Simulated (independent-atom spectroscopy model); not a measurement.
## X-ray reflectivity of Zr / Fe / SiO₂

Calculated: specular X-ray reflectivity by Parratt recursion with Névot-Croce roughness and Henke factors; no beam divergence or background; θ is the grazing angle of incidence, not 2θ. Photon energy 6930.3 eV; layers from the top.

```csv
layer,density (g/cm³),thickness (nm),roughness of its top (nm)
Zr,6.09,4.67,0.13
Fe,7.65,33,0.79
SiO₂,2.2,substrate,0.52
```

(θ (°), log₁₀ R): (0.080, -0.01), (0.110, -0.02), (0.140, -0.02), (0.170, -0.03), (0.200, -0.03), (0.230, -0.04), (0.260, -0.05), (0.290, -0.06), (0.320, -0.07), (0.350, -0.08), (0.380, -0.11), (0.410, -0.18), (0.440, -1.26), (0.470, -0.74), (0.500, -2.51), (0.530, -1.15), (0.560, -1.52), (0.590, -2.56), (0.620, -1.54), (0.650, -1.74), (0.680, -3.28), (0.710, -2.02), (0.740, -1.83), (0.770, -2.30), (0.800, -3.08), (0.830, -2.16), (0.860, -2.09), (0.890, -2.57), (0.920, -3.15), (0.950, -2.40), (0.980, -2.30), (1.010, -2.69), (1.040, -3.38), (1.070, -2.70), (1.100, -2.52), (1.130, -2.78), (1.160, -3.54), (1.190, -3.08), (1.220, -2.76), (1.250, -2.90), (1.280, -3.53), (1.310, -3.53), (1.340, -3.04), (1.370, -3.05), (1.400, -3.51), (1.430, -3.99), (1.460, -3.36), (1.490, -3.22), (1.520, -3.51), (1.550, -4.20), (1.580, -3.70), (1.610, -3.40), (1.640, -3.53), (1.670, -4.09), (1.700, -4.05), (1.730, -3.61), (1.760, -3.58), (1.790, -3.94), (1.820, -4.32), (1.850, -3.86)

The reflectivity stays below one half from 0.44° on. Away from its ends the grid shows 13 minima deeper than 0.02 in log₁₀ R, and log₁₀ R is -3.9 at 1.85°.
